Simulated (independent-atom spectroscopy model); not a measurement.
Simulated ion backscattering from a thin film (Rutherford cross sections with L'Ecuyer screening, mean atomic weights, no energy loss or resonances); ideal resolution, and atoms about as light as the ion give no peak. Conditions: 0.2 MeV ¹H ions, scattering angle 150°.

Question: Which composition gives this spectrum?

```tsv
energy (keV)	relative intensity
158.1	3.4
192.1	14.5
195.1	100.0
```

In this model the signal per atom, relative to the largest, is 0.0170 for the peak at 158.1, 0.436 for the peak at 192.1, 1.00 for the peak at 195.1.

A. Eu₃NbO₆
B. Eu₂Nb₅O₉
C. EuNbO₃
D. EuNbO₄

Answer: A. Assignments: 158.1 O, 192.1 Nb, 195.1 Eu. Intensity over signal per atom gives O 3.4/0.0170 ≈ 200, Nb 14.5/0.436 ≈ 33, Eu 100.0/1.00 ≈ 100, in the ratio 6 : 1 : 3.
